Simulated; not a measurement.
hypothetical C (space group Pm-3n)

Space group Pm-3n (No. 223); a = b = c = 3.877 Å, α = β = γ = 90.00°

| atom | site | symmetry | x | y | z |
|---|---|---|---|---|---|
| C | 6c | -4m.2 | 0.0000 | 0.5000 | 0.2500 |
| C | 2a | m-3. | 0.0000 | 0.0000 | 0.0000 |

The volume is varied about the relaxed value V₀ at fixed cell shape. Symmetry pins the atoms to their sites.

Level of theory: PBE (plane waves to 420 eV, PAW, scalar-relativistic). k mesh 12×12×12 (Γ-centred), Fermi-Dirac smearing 0.05 eV. Energies are smeared free energies. Compression counts positive. C was placed on the given prototype; in this space group it isn't among the measured cells at hand, so it is a hypothetical phase, unless it forms under other conditions; the measured ambient cells at hand have space group No. 194 or 225 or 227. C was relaxed with its symmetry unable to fall. The zero of ΔE is the relaxed starting cell.

Problem. Give the computed ΔE (meV/atom) and P (GPa) at V/V₀ = 0.940, 0.964, 0.976, 0.988, 1.012, 1.048.

Solution. 
| V/V₀ | ΔE (meV/atom) | P (GPa) |
|---|---|---|
| 0.940 | 13 | 10.4 |
| 0.964 | 5 | 5.9 |
| 0.976 | 2 | 3.8 |
| 0.988 | 0 | 1.8 |
| 1.012 | 0 | -1.7 |
| 1.048 | 7 | -6.4 |

(A scan under strain: stresses follow from slopes of the energy per volume, elastic moduli from its curvatures.)
